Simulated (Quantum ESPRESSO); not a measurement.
# Electric field gradients in ZrPbO3

```xyz
5
Lattice="4.1764 0.0000 0.0000 0.0000 2.9807 3.0670 0.0000 -2.9807 3.0670" Properties=species:S:1:pos:R:3 pbc="T T T"
Zr     2.0882     0.0000     3.1092
Pb     0.0000     0.0000     5.7967
O      2.0882    -1.5831     1.8254
O      2.0882     1.5831     1.8254
O      0.0000     0.0000     3.4345
```
Geometry: a computed entry of the Materials Project; it was not checked against measured cells. It is ZrPbO3 in Amm2; whether this form has been observed was not checked. Stability against distortions was not tested. Forces on the atoms reach 0.20 eV/Å at this level. The run has no spin polarisation.

Principal values are ordered |Vxx| ≤ |Vyy| ≤ |Vzz|, η = (Vxx − Vyy)/Vzz, and C_Q = eQVzz/h is given by its size. Cores are frozen. Against all-electron runs on small test molecules, this scheme's |Vzz| missed by −2 to +6 % on O. Zr, Pb had no test against all-electron runs. Spin–orbit coupling is left out, a limit on Pb.

Quadrupole moments taken as inputs (sizes, barn, from the tables of PySCF and pymatgen): ⁹¹Zr 0.176, ¹⁷O 0.0256.

### Question
What do the calculations give at each independent site (field gradients by PBE PAW (JTH datasets; density from pw.x of a modified build of Quantum ESPRESSO, gradients reconstructed from it by a script), 22.5 Ha, k-mesh 6×5×5 through Γ)?

### Answer
```
site             site symmetry  Vzz (a.u.)   η_Q  ∣C_Q∣ (MHz)
---------------  -------------  ----------  ----  -----------
Zr (atom 1)                mm2       0.234  0.31  9.68 (⁹¹Zr)
Pb (atom 2)                mm2      -2.191  0.62            –
O1 (atoms 3, 4)              m       0.192  0.71   1.16 (¹⁷O)
O2 (atom 5)                mm2       0.226  0.23   1.36 (¹⁷O)
```
